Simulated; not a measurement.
Here is the system:

Starting cell, hypothetical BiWN₃ (space group R3c):

```
BiWN3
1.0
    2.81371     1.62450     4.67717
   -2.81371     1.62450     4.67717
    0.00000    -3.24899     4.67717
W Bi N
2 2 6
Direct
  0.73827   0.73827   0.73827
  0.23827   0.23827   0.23827
  0.50381   0.50381   0.50381
  0.00381   0.00381   0.00381
  0.40189   0.53212   0.95690
  0.95690   0.40189   0.53212
  0.53212   0.95690   0.40189
  0.03212   0.90189   0.45690
  0.45690   0.03212   0.90189
  0.90189   0.45690   0.03212
```

The atoms are displaced by Q × the pattern below (from a DFPT mode at Γ, largest move 1; Q in Å), at fixed cell.

```json
[
 {"atom": "W1", "x": "0.000", "y": "0.000", "z": "0.331"},
 {"atom": "W2", "x": "0.000", "y": "0.000", "z": "-0.331"},
 {"atom": "Bi3", "x": "0.000", "y": "0.000", "z": "1.000"},
 {"atom": "Bi4", "x": "0.000", "y": "0.000", "z": "-1.000"},
 {"atom": "N5", "x": "-0.230", "y": "-0.041", "z": "-0.075"},
 {"atom": "N6", "x": "0.150", "y": "-0.178", "z": "-0.075"},
 {"atom": "N7", "x": "0.079", "y": "0.219", "z": "-0.075"},
 {"atom": "N8", "x": "-0.230", "y": "0.041", "z": "0.075"},
 {"atom": "N9", "x": "0.079", "y": "-0.219", "z": "0.075"},
 {"atom": "N10", "x": "0.150", "y": "0.178", "z": "0.075"}
]
```

Computed with PBEsol (plane waves to 420 eV, PAW, scalar-relativistic). k mesh 7×7×7 (Γ-centred), Fermi-Dirac smearing 0.05 eV. The energy includes the smearing's −TS. BiWN3 is run without spin polarisation. BiWN3 was placed on the given prototype; in this space group it isn't among the measured cells at hand, so it is a hypothetical phase, unless it forms under other conditions. BiWN3 was relaxed with its symmetry unable to fall. Spin-orbit coupling is left out, though Bi and W are heavy. The zero of ΔE is the undisplaced structure.

The scan covers Q from -0.180 to 0.180 Å in 13 points.

Q: Is the energy the same for equal positive and negative displacements?

A: Even: the same for both signs.

Q: Is this a single well or a double well?

A: A single well with its minimum at or next to zero displacement.

Q: Which space group does the distorted structure have?

A: R3 (No. 146), lowered from R3c.

Q: What is the energy change at Q = 0.180 Å?

A: 238.7 meV/cell.

Q: What harmonic wavenumber does the curvature at Q = 0 give?

A: 93 cm⁻¹.

(A displaced cell: forces are minus the slopes of the energy, force constants its curvatures, and phonons follow from these.)
